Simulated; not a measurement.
6 guesses for HgPd and where they end

Theory: DFT PBE, scalar-relativistic, plane waves, PAW. All cells share a 420 eV cutoff and Γ-centred k meshes spaced about 0.3 Å⁻¹ or finer (0.25 for metals, 2π included). No spin polarisation in the final relaxations.

Each guess was relaxed in cell and atoms at zero pressure, within the symmetry of its start. These are static total energies at zero pressure. Coordination counts all near atoms (those within 1.25 times the shortest distance at each site; a plus sign parts nearer from farther groups).

| guess | made from | start group | V start (Å³/atom) | end group | V end (Å³/atom) | coordination at the end | gap on mesh (eV) | E over the lowest end (meV/atom) |
| --- | --- | --- | --- | --- | --- | --- | --- | --- |
| 1 | TiSe type | P6_3/mmc | 17.0 | P6_3/mmc | 18.7 | Hg 6+6, Pd 6+6 | 0 | 93 |
| 2 | a cell proposed by chemical analogy | R-3m | 18.5 | R-3m (CuPt (L1_1)) | 18.8 | Hg 6+6, Pd 6+6 | 0 | 71 |
| 3 | AgPt type | P-6m2 | 18.5 | P-6m2 | 18.6 | Hg 6+6, Pd 6+6 | 0 | 99 |
| 4 | EuMg type | Pmma | 27.9 | P4/mmm (tetragonally distorted caesium chloride) | 18.0 | Hg 10+4, Pd 10+4 | 0 | 9 |
| 5 | a cell proposed by chemical analogy | I4_1/amd | 18.5 | ? | ? | ? | ? | ? |
| 6 | random cell | P4/nmm | 23.2 | P4/mmm (CuAu (L1_0)) | 18.0 | Hg 12, Pd 12 | 0 | 0 |

Guess 5 as it starts:

```xyz
4
Lattice="-2.1000 2.1000 4.2000 2.1000 -2.1000 4.2000 2.1000 2.1000 -4.2000" Properties=species:S:1:pos:R:3 pbc="T T T"
Hg    0.0000    2.1000    2.1000
Hg    0.0000    0.0000    0.0000
Pd    2.1000    0.0000    2.1000
Pd    0.0000    0.0000    4.2000
```

Problem. Predict the end of this guess and its energy over the lowest end.

Solution. It ends in Hg and Pd ordered on fcc sites, space group I4_1/amd (No. 141), with a = 4.051 Å, c = 8.819 Å, 18.1 Å³/atom and no gap; its coordination is Hg 12, Pd 12. It lies 79 meV/atom over the lowest end, above guess 2 and below guess 1. Counting all near atoms, this end and the lowest (guess 6) both have Hg 12, Pd 12.

```cif
data_structure
_symmetry_space_group_name_H-M 'P 1'
_symmetry_Int_Tables_number 1
_cell_length_a 5.2581
_cell_length_b 5.2581
_cell_length_c 5.2581
_cell_angle_alpha 134.689
_cell_angle_beta 134.689
_cell_angle_gamma 66.013
_cell_volume 72.35
loop_
_atom_site_label
_atom_site_type_symbol
_atom_site_fract_x
_atom_site_fract_y
_atom_site_fract_z
_atom_site_occupancy
Hg1 Hg 0.75000 0.25000 0.50000 1
Hg2 Hg 0.00000 0.00000 0.00000 1
Pd1 Pd 0.25000 0.75000 0.50000 1
Pd2 Pd 0.50000 0.50000 0.00000 1
```

The zero of energy is the elements' standard structures at the same level; no fitted shifts are applied. The references include crystalline Hg.

Problem. Is the lowest end bound against the elements?

Solution. Yes: its formation energy is −0.18 eV/atom. A negative formation energy is needed for stability but isn't enough: competing phases decide.

For metals, differences of a few meV/atom aren't resolved. These runs have no spin–orbit coupling, which can matter for Hg. Cells relaxed within their symmetry can be saddle points. Some types were kept out of the candidates beforehand, so the set may lack a known form.

Run times: 13 of the runs behind this (PBE cell relaxation; inputs of 2 to 4 atoms) took 8.3 to 77 s of wall time each (median 24 s), on one thread of Intel Xeon 6975P-C (Granite Rapids). Launch command: `dft run input.yaml --threads 1 --pin off --max-ram 2560MiB --backend cpu --events-out ev --progress --plain --runs-dir out`. The hosts were shared, so the times are rough. The program was a development build.
